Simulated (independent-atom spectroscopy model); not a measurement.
Angle-resolved photoemission from 6.1 nm NiO on GaAs

Model calculation of the angle-resolved photoelectron peak ratio of a uniform film on a substrate, with effective attenuation lengths from TPP-2M inelastic mean free paths (nominal band gaps) corrected for elastic scattering by the single-scattering albedo, Dirac-Hartree-Slater cross sections, magic-angle geometry in the dipole approximation. Angles are from the surface normal. Film NiO (5.93 g/cm³) on GaAs (5.32 g/cm³), photon energy 9251.7 eV, peaks Ni 1s (film) and As 2s (substrate).

Attenuation lengths: 1.47 nm for the film peak in the film, 9.56 nm for the substrate peak in the film and 11.0 nm in the substrate.

The ratio is R = R∞·[1 − exp(−d/(L_f cos θ))]/exp(−d/(L_s cos θ)), with L_f and L_s the first two lengths and R∞ = 2.401 the ratio of the bulk signals, which holds the third.

| emission angle (°) | film/substrate ratio |
| --- | --- |
| 0 | 4.47 |
| 10 | 4.52 |
| 20 | 4.68 |
| 30 | 4.97 |
| 40 | 5.50 |
| 45 | 5.90 |
| 50 | 6.46 |
| 55 | 7.29 |
